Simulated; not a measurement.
Relaxed LiCa$_{2}$CuN$_{2}$ (space group P4_2/mnm):

```
LiCa2CuN2
1.0
    5.17069     0.00000     0.00000
    0.00000     5.17069     0.00000
    0.00000     0.00000     6.44417
Li Ca Cu N
2 4 2 4
Cartesian
  2.58535   2.58535   3.22208
  0.00000   0.00000   0.00000
  0.00000   2.58535   1.61104
  0.00000   2.58535   4.83313
  2.58535   0.00000   1.61104
  2.58535   0.00000   4.83313
  2.58535   2.58535   0.00000
  0.00000   0.00000   3.22208
  1.28271   3.88798   3.22208
  3.88798   1.28271   3.22208
  3.86805   3.86805   0.00000
  1.30264   1.30264   0.00000
```

A phonon eigenvector at Γ is frozen into this cell: atom i moves by Q times the vector below, so Q is the largest atomic displacement, in Å. The cell is held.

```
atom       x       y       z
----  ------  ------  ------
Ca3    0.000   0.000  -0.308
Ca4    0.000   0.000   0.308
Ca5    0.000   0.000   0.308
Ca6    0.000   0.000  -0.308
N9     0.707   0.707   0.000
N10   -0.707  -0.707   0.000
N11    0.707  -0.707   0.000
N12   -0.707   0.707   0.000
```

Atoms not listed stay in place.

These are LDA (plane waves to 420 eV, PAW, scalar-relativistic) values and carry that method's errors. k mesh 5×5×4 (Γ-centred), Fermi-Dirac smearing 0.05 eV. Energies are smeared free energies. LiCa2CuN2 is run without spin polarisation. LiCa2CuN2 was relaxed with its symmetry unable to fall. This structure of LiCa2CuN2 comes from the Materials Project and wasn't matched to a measured cell, so whether it has been observed is unchecked. ΔE is measured from the undisplaced structure.

| Q (Å) | ΔE (meV/cell) |
|---|---|
| -0.180 | 535 |
| -0.150 | withheld |
| -0.120 | 230 |
| -0.090 | 128 |
| -0.060 | 56 |
| -0.030 | 14 |
| 0.000 | 0 |
| 0.030 | 14 |
| 0.060 | 56 |
| 0.090 | 128 |
| 0.120 | 230 |
| 0.150 | withheld |
| 0.180 | 535 |

Task: Fit an even polynomial form (powers 2, 4) to the given rows and predict ΔE at Q = -0.150.

Result: Least squares on the 11 given rows: ΔE = (15540)·Q² + (30050)·Q⁴, in meV/cell with Q in Å; root-mean-square residual 0.2 meV/cell. At -0.150 the fit gives 365 meV/cell; the calculation gives 365 meV/cell, the same to the digits shown. The quadratic term alone would give 350 meV/cell.

(A displaced cell: forces are minus the slopes of the energy, force constants its curvatures, and phonons follow from these.)
